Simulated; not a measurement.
An input:

Input:
```yaml
crystal:
  lattice:
    - [-4.0126190543, 4.0126190543, 2.328281406]
    - [4.0126190543, -4.0126190543, 2.328281406]
    - [4.0126190543, 4.0126190543, -2.328281406]
  atoms:
    - { symbol: Sn, position: [0.1787099942, 0.1787099942, 0.3574199883] }
    - { symbol: Sn, position: [0.1787099942, 0.8212900058, 0.0] }
    - { symbol: Sn, position: [0.8212900058, 0.1787099942, 0.0] }
    - { symbol: Sn, position: [0.8212900058, 0.8212900058, 0.6425800117] }
kpoints:
  mp_grid: { grid: [10, 10, 10] }
  band_path:
    path:
      - [[0.0, 0.0, 0.0], [0.0, 0.0, 0.5], [-0.5, 0.5, 0.5], [0.0, 0.0, 0.0], [0.3341695657, 0.3341695657, -0.3341695657]]  # Γ-X-M-Γ-Z
      - [[-0.3341695657, 0.6658304343, 0.3341695657], [-0.5, 0.5, 0.5]]  # Z_0-M
      - [[0.0, 0.0, 0.5], [0.25, 0.25, 0.25], [0.0, 0.5, 0.0], [0.0, 0.0, 0.0]]  # X-P-N-Γ
    npoints: 14
hamiltonian:
  xc: r2scan
  pseudopotentials: { paw: { folder: ./paw }, kind: paw }
scf:
  n_extra_bands: 8
  convergence: { dr2_threshold: 0.0000000001 }
  occupations: { method: gaussian, width: 0.1 }
checkpoint: { write: metal.run }
output:
  forces: true
  stress: true
  eigenvalues: true
  cutoff_correction: 700 eV
  dos:
    e_range: [-15.0, 12.0]
    de: 0.05
    nscf_kmesh: { grid: [16, 16, 16] }
    projected: { site_lists: { cell: [Sn] } }
```

**Question.** How many symmetry operations and irreducible k-points will the run report?

**Answer.** 16 operations, 102 of 1000 k-points.

**Question.** With a cutoff of 500 eV, how many plane waves at Γ?

**Answer.** 3861.

It took around 6 core-minutes (rough) on shared server cores.

Space group I4/mmm. This is a hypothetical structure (tin placed on the sites of the C4 structure type, not tin's known body-centred tetragonal high-pressure phase), computed here at zero pressure and temperature. The r²SCAN relaxation kept the symmetry of its start; its stability against distortions is not shown here. The volume moved by 40 % from the start of the relaxation. Scalar-relativistic: spin–orbit coupling is off unless named, which matters more the heavier the elements.

Potentials: the earlier of the program's two PAW sets. The files were generated under PBE; for other functionals the program regenerates the frozen cores, and for LDA and PBEsol the local potential too.

The program is a plane-wave DFT code.
